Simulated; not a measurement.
Simulated powder pattern, Co Kα, λ = 1.79026 Å (kinematic, ideal powder, no thermal factors, no anomalous dispersion; the 30 strongest lines at most, above 1 %, up to 2θ = 90°):

| 2θ (°) | I/Imax (%) |
|---|---|
| 45.27 | 84 |
| 48.49 | 55 |
| 51.72 | 100 |
| 68.50 | 23 |
| 83.61 | 41 |

The pattern belongs to a structure relaxed with plane-wave PAW HSE06.

The compound is BeO.

**Question.** Give the crystal system and the lattice parameters.

**Answer.** hexagonal, P6_3mc; a = 2.686 Å, c = 4.359 Å.

Symmetry was held in the HSE06 relaxation.

Potentials: the later of the program's two PAW sets.
